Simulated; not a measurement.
Simulated. Plane-wave DFT: an element X is put into a periodic supercell of the crystal below and the atoms relax. X is one of the candidates, and is told by the neutral defect's formation energy over the elements (uncorrected), its moments where the run had spin, and its relaxed neighbours, eight at most.

```
cell
1.0
     5.0830    0.0000    0.0000
    -2.5415    4.4020    0.0000
     0.0000    0.0000    8.0536
Eu Hg Pb
2 2 2
Direct
  0.0000 0.0000 0.2472
  0.0000 0.0000 0.7472
  0.3333 0.6667 0.0591
  0.6667 0.3333 0.5591
  0.3333 0.6667 0.4638
  0.6667 0.3333 0.9638
```

| quantity | value |
| --- | --- |
| host atoms in supercell | 18 |
| functional | PBE |
| wave cutoff | 420 eV |
| k mesh | 3, 3, 3 |
| k shift | 0, 0, 0 mesh steps |
| gaussian smearing | 0.05 eV |
| start displacement | 0.03 angstrom |
| electrons started on | no chosen atoms |
| candidate elements | O, Cl, Fe, Se, Y, Hf |
| found formation energy | 1.446 eV |
| found moment change of cell | -0.28 muB |
| found absolute moment of cell | 42.49 muB |
| found largest move from host sites | 0.247 angstrom |
| found added atom moment | 0.04 muB |

```json
{"supercell vector": "A", "supercell times a (host cell vectors)": "0", "supercell times b (host cell vectors)": "0", "supercell times c (host cell vectors)": "-1"}
{"supercell vector": "B", "supercell times a (host cell vectors)": "-2", "supercell times b (host cell vectors)": "-1", "supercell times c (host cell vectors)": "0"}
{"supercell vector": "C", "supercell times a (host cell vectors)": "1", "supercell times b (host cell vectors)": "2", "supercell times c (host cell vectors)": "0"}
```

```json
{"change element": "X", "change kind": "on Hg", "change place a (host cell vectors)": "-0.6667", "change place b (host cell vectors)": "0.6667", "change place c (host cell vectors)": "-0.9409"}
```

```json
{"found neighbour element": "Pb", "found neighbour distance (angstrom)": "2.887"}
{"found neighbour element": "Pb", "found neighbour distance (angstrom)": "2.888"}
{"found neighbour element": "Pb", "found neighbour distance (angstrom)": "2.888"}
{"found neighbour element": "Pb", "found neighbour distance (angstrom)": "3.073"}
{"found neighbour element": "Eu", "found neighbour distance (angstrom)": "3.455"}
{"found neighbour element": "Eu", "found neighbour distance (angstrom)": "3.456"}
{"found neighbour element": "Eu", "found neighbour distance (angstrom)": "3.456"}
```

Q: Which element is X?

A: Hf.

Caveats: 4f shell without a U, which puts 4f levels too near the Fermi level; open f or d shells may hold a state above the lowest; one random start near the defect, so other minima are possible; the supercell is small.

Wall-clock times: PBE single point (18 atoms), 34 s; PBE cell relaxation (6 atoms), 46 s; PBE relaxation (18 atoms), 4.5 min. They ran on 8 threads of Intel Xeon Platinum 8488C (Sapphire Rapids). Launch command: `dft run input.yaml --threads 8 --pin off --max-ram 14336MiB --backend cpu --events-out ev --progress --plain --runs-dir out`. This isn't a like-for-like benchmark. The machines were shared, so the times are rough. The program was a development build.
